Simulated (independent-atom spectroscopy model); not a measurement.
**X-ray reflectivity of Sc / MgO**

Model calculation of the specular X-ray reflectivity by Parratt recursion with Névot-Croce roughness and Henke factors; no beam divergence or background; θ is the grazing angle of incidence, not 2θ. Photon energy 6930.3 eV; layers from the top.

```
layer  density (g/cm³)  thickness (nm)  roughness of its top (nm)
   Sc             2.89            48.1                        0.9
  MgO             3.58       substrate                        0.6
```

```
θ (°)  log₁₀ R
 0.07    -0.02
 0.09    -0.03
 0.11    -0.04
 0.13    -0.05
 0.15    -0.06
 0.17    -0.07
 0.19    -0.08
 0.21    -0.10
 0.23    -0.13
 0.25    -0.17
 0.27    -0.28
 0.29    -0.62
 0.31    -0.72
 0.33    -1.08
 0.35    -1.05
 0.37    -1.53
 0.39    -1.73
 0.41    -1.53
 0.43    -1.66
 0.45    -2.08
 0.47    -2.21
 0.49    -1.99
 0.51    -2.03
 0.53    -2.34
 0.55    -2.69
 0.57    -2.49
 0.59    -2.36
 0.61    -2.49
 0.63    -2.87
 0.65    -3.06
 0.67    -2.79
 0.69    -2.70
 0.71    -2.87
 0.73    -3.28
 0.75    -3.39
 0.77    -3.10
 0.79    -3.02
 0.81    -3.20
 0.83    -3.63
 0.85    -3.72
 0.87    -3.40
 0.89    -3.31
 0.91    -3.48
 0.93    -3.92
 0.95    -4.07
 0.97    -3.71
 0.99    -3.59
 1.01    -3.74
 1.03    -4.17
 1.05    -4.43
```

The reflectivity stays below one half from 0.29° on. Away from its ends the grid shows 8 minima deeper than 0.02 in log₁₀ R, and log₁₀ R is -4.4 at 1.05°.
